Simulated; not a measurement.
Al$_{3}$Pt$_{2}$:
```cif
data_Al3Pt2
_chemical_formula_sum 'Al3 Pt2'
_space_group_name_H-M_alt 'P-3m1'
_space_group_IT_number 164
_space_group_name_Hall '-P 3 2"'
_cell_length_a 4.20725
_cell_length_b 4.20725
_cell_length_c 5.17775
_cell_angle_alpha 90.000
_cell_angle_beta 90.000
_cell_angle_gamma 120.000
loop_
_atom_site_label
_atom_site_type_symbol
_atom_site_symmetry_multiplicity
_atom_site_Wyckoff_symbol
_atom_site_fract_x
_atom_site_fract_y
_atom_site_fract_z
_atom_site_occupancy
Al1 Al 1 a 0.00000 0.00000 0.00000 1
Al2 Al 2 d 0.66667 0.33333 0.35349 1
Pt1 Pt 2 d 0.33333 0.66667 0.16425 1
```

Relaxed with PBEsol.

### Question
Decompose the optical modes at the zone centre into irreducible representations, and say which are infrared and Raman allowed.

### Answer
Point group -3m: Γ_opt = 2A1g + 2A2u + 2Eg + 2Eu. Infrared: A2u, Eu. Raman: A1g, Eg.

### Question
Assign frequencies (DFPT, PBEsol (plane waves, PAW)).

### Answer
Eg 110, A1g 139, A2u 177, Eu 203, Eg 267, A2u 323, Eu 336, A1g 357 cm⁻¹.

The workflow started from a Materials Project entry (that database holds measured and hypothetical structures alike); the Crystallography Open Database copy checked does not list it. Whether it is the stable phase at ambient conditions was not checked. Symmetry was held in the PBEsol relaxation; of distortions, only those at the zone centre were tested. No spin polarisation was allowed. As this level gives no gap, phonon frequencies hold no LO–TO term and depend on the k-mesh and smearing (Fermi–Dirac, 0.1 eV here). Spin–orbit coupling is left out wherever it is not named.

Potentials: the later of the program's two PAW sets.
